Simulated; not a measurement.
TaAl (L1₀ or tetragonal B2, space group No. 123) is relaxed with PBEsol in a plane-wave PAW code. What lattice parameters of the conventional cell result?

a = 2.807 Å, c = 4.155 Å.

Space group P4/mmm (L1₀ or tetragonal B2). The start of the workflow was typed in or built on a structure type; neither database checked (COD, Materials Project) lists it. Its standing as an ambient phase is unchecked. The PBEsol relaxation kept the symmetry of its start; of distortions, only those at the zone centre were tested. The run is not spin-polarised. Axis ratios of metals converge slowly with the k-mesh, so a and c are less sure than the volume. Scalar-relativistic: spin–orbit coupling is off unless named, which matters more the heavier the elements.

Potentials: the earlier of the program's two PAW sets. The files were generated under PBE; for other functionals the program regenerates the frozen cores, and for LDA and PBEsol the local potential too.
